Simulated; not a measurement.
Relaxed TiPbO3 (cubic perovskite):

```
TiPbO3
1.0
    3.96654     0.00000     0.00000
    0.00000     3.96654     0.00000
    0.00000     0.00000     3.96654
Pb Ti O
1 1 3
Direct
  0.00000   0.00000   0.00000
  0.50000   0.50000   0.50000
  0.00000   0.50000   0.50000
  0.50000   0.50000   0.00000
  0.50000   0.00000   0.50000
```

Scan: atom 5 (O, nearest neighbour Ti at 1.983 Å; its periodic images, 4.0 Å or more away, move with it) is displaced along Cartesian x, direction (1.000, 0.000, 0.000) in Cartesian axes, by s. The other atoms stay.

Method: PBE (plane waves to 420 eV, PAW, scalar-relativistic). k mesh 7×7×7 (Γ-centred), Fermi-Dirac smearing 0.05 eV. E stands for the smeared free energy. Compression counts positive. Spin-orbit coupling is left out, though Pb is heavy. The PAW data are the program's earlier set. This is a high-temperature form of TiPbO3. TiPbO3 is run without spin polarisation. TiPbO3 was relaxed with its symmetry unable to fall. ΔE is measured from the undisplaced structure.

### Question
Estimate the ΔE (meV/cell) and P (GPa) for s (Å) = -0.590, -0.354, -0.236, 0.118, 0.236, 0.354, 0.472, 0.590.

### Answer
| s (Å) | ΔE (meV/cell) | P (GPa) |
|---|---|---|
| -0.590 | 688 | 1.35 |
| -0.354 | 225 | 0.20 |
| -0.236 | 96 | 0.03 |
| 0.118 | 23 | -0.01 |
| 0.236 | 96 | 0.03 |
| 0.354 | 225 | 0.20 |
| 0.472 | 419 | 0.61 |
| 0.590 | 688 | 1.35 |

(For displaced atoms, the force is minus the slope of the energy, and its curvature is a force constant, which sets phonon frequencies.)
